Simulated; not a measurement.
## How the vibrations of ZrOs change with volume

Theory: DFT PBEsol, scalar-relativistic, plane waves, PAW. Plane waves to 420 eV; Γ-centred k mesh 14×14×14; Fermi-Dirac smearing of 0.15 eV. No spin polarisation. Phonons by linear response, acoustic sum rule imposed.

The cell, relaxed at this level:
```yaml
crystal:
  lattice:
    - [3.24689, 0.00000, 0.00000]
    - [0.00000, 3.24689, 0.00000]
    - [0.00000, 0.00000, 3.24689]
  atoms:
    - { symbol: Zr, position: [0.50000, 0.50000, 0.50000] }
    - { symbol: Os, position: [0.00000, 0.00000, 0.00000] }
```

In a metal, frequencies depend on the k mesh and the smearing, soft modes most. Spin–orbit coupling is left out, which can shift energies with elements as heavy as these.


Q: Give the optical frequencies at Γ (cm⁻¹) at the three volumes and the mode Grüneisen parameters.

A:
```csv
0.98 V,V,1.02 V,γ,degeneracy
194,185,177,2.35,3
```

Q: What pressures hold the two strained cells, and what bulk modulus follows?

A: 4.73 GPa at 0.98 V and -4.27 GPa at 1.02 V, so B = −dP/d ln V ≈ 225 GPa.

Wall-clock times, where recorded: PBEsol single point (2 runs, 2 atoms), 4.1 to 5.8 s each; PBEsol cell relaxation (2 atoms), 19 s; PBEsol phonon run (3 runs), 55 to 57 s each. They ran on one thread of Arm Neoverse V1. The times give a sense of scale, and aren't a controlled comparison. The hosts were shared, and the program was a development build.
